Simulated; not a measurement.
**Data sheet: MgO (DFT)**

MgO:
```cif
data_Mg4O4
_chemical_formula_sum 'Mg4 O4'
_space_group_name_H-M_alt 'P 1'
_space_group_IT_number 1
_cell_length_a 5.56536
_cell_length_b 5.56536
_cell_length_c 3.29260
_cell_angle_alpha 90.000
_cell_angle_beta 90.000
_cell_angle_gamma 90.000
loop_
_space_group_symop_operation_xyz
  'x, y, z'
loop_
_atom_site_label
_atom_site_type_symbol
_atom_site_fract_x
_atom_site_fract_y
_atom_site_fract_z
_atom_site_occupancy
Mg1 Mg 0.32098 0.67902 0.00000 1
Mg2 Mg 0.67902 0.32098 0.00000 1
Mg3 Mg 0.82098 0.82098 0.50000 1
Mg4 Mg 0.17902 0.17902 0.50000 1
O1 O 0.31675 0.31675 0.00000 1
O2 O 0.68325 0.68325 0.00000 1
O3 O 0.18325 0.81675 0.50000 1
O4 O 0.81675 0.18325 0.50000 1
```

Space group P4_2/mnm (No. 136); conventional cell a = b = 5.5654 Å, c = 3.2926 Å, α = β = γ = 90.00°.

Method: plane-wave PAW PBE. The cell and atoms are relaxed at this level. Other levels are named where they apply.

### Cell and energy

Volume per atom: 12.75 Å³
Density: 2.63 g/cm³
Formation energy from the elements (no fitted shifts): -2583 meV/atom

### Electronic structure

- Band gap: 3.38 eV (smallest direct gap 3.39 eV)
- Valence-band maximum: on the M–Γ line, 84 % of the way from M
- Conduction-band minimum: at Γ
- Electron effective mass: 0.35 mₑ (isotropic)

### Mechanics

Bulk modulus (Birch–Murnaghan fit): 103 GPa
Pressure derivative B′: 3.0

The start of the workflow was typed in or built on a structure type; neither database checked (COD, Materials Project) lists it. It is not the phase usual at ambient conditions (space group No. 225). The PBE relaxation kept the symmetry of its start; whether a distortion lowers the energy is not shown. The references are the lowest solids computed at this level, not always the standard phases (solids in place of the gases).

Potentials: the later of the program's two PAW sets.
